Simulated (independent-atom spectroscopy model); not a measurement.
Simulated: angle-resolved photoelectron peak ratio of a uniform film on a substrate, with effective attenuation lengths from TPP-2M inelastic mean free paths (nominal band gaps) corrected for elastic scattering by the single-scattering albedo, Dirac-Hartree-Slater cross sections, magic-angle geometry in the dipole approximation. Angles are from the surface normal. Film GaAs (5.05 g/cm³) on Al₂O₃ (3.95 g/cm³), photon energy 1486.7 eV, peaks Ga 2p3/2 (film) and O 1s (substrate).

Attenuation lengths: 0.847 nm for the film peak in the film, 1.78 nm for the substrate peak in the film and 2.06 nm in the substrate.

Question: The model is R = R∞·[1 − exp(−d/(L_f cos θ))]/exp(−d/(L_s cos θ)), with L_f and L_s the lengths of the film and substrate peaks in the film, and R∞ = 0.9038 the ratio of the two bulk signals. How thick is the film?

| emission angle (°) | film/substrate ratio |
| --- | --- |
| 0 | 7.53 |
| 10 | 7.79 |
| 20 | 8.66 |
| 30 | 10.5 |
| 40 | 14.6 |
| 45 | 18.4 |
| 50 | 24.9 |
| 55 | 37.2 |

Answer: d = 3.8 nm. At normal emission 1 − exp(−d/L_f) = 0.989 and exp(−d/L_s) = 0.119, which gives R ≈ 7.53.
